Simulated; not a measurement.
TiPbO₃:
```
TiPbO3
1.0
    3.93556     0.00000     0.00000
    0.00000     3.93556     0.00000
    0.00000     0.00000     3.93556
Ti Pb O
1 1 3
Direct
  0.50000   0.50000   0.50000
  0.00000   0.00000   0.00000
  0.50000   0.00000   0.50000
  0.00000   0.50000   0.50000
  0.50000   0.50000   0.00000
```

Relaxed with r²SCAN. 

Q: HSE06 on this cell (PAW) gives a gap of 2.73 eV. What does r²SCAN give?

A: 1.93 eV.

Cost on shared cores: the r²SCAN run (SCF on a 7×7×7 mesh, then bands and DOS) around 14 core-seconds (rough), the HSE06 run (SCF on 4×4×4, then a few points) about 30 core-seconds (a rough figure); the tasks are unlike.

Space group Pm-3m (cubic perovskite). This is a known high-temperature phase of the composition, computed here at zero pressure and temperature. The cell was relaxed with r²SCAN under the symmetry of its start. At this level the phase is dynamically unstable (imaginary phonons). No spin polarisation was allowed. Scalar-relativistic: spin–orbit coupling is off unless named, which matters more the heavier the elements.

Potentials: the earlier of the program's two PAW sets.

The program is a plane-wave DFT code.
